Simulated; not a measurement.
Li2S, in the lowest among the structures calculated here: Fm-3m (No. 225), cF12, anti-fluorite type; a = b = c = 5.655 Å, α = β = γ = 90.00°; Li 8c (0.250, 0.250, 0.250); S 4a (0.000, 0.000, 0.000). Computed with PBEsol (plane waves to 420 eV, PAW, scalar-relativistic). Element references, the lowest calculated here: S (Fddd), Li (Fm-3m, not the ambient form).

Total energies (eV/atom, σ → 0; comparable only within this code, potentials and settings):

```csv
phase,E (eV/atom)
Li2S (Fm-3m),-431.654
S (Fddd),-884.892
Li (Fm-3m),-203.001
```

### Question
What is the formation energy of this Fm-3m form of Li2S from the elements?

### Answer
E_f = -431.654 − [2 × (-203.001) + 1 × (-884.892)] / 3 = -1.36 eV/atom (-4.1 eV per formula unit).

Static energies, no anion corrections, no zero-point energy. Values are rounded to 0.01 eV/atom. The compounds carry no spin polarisation.
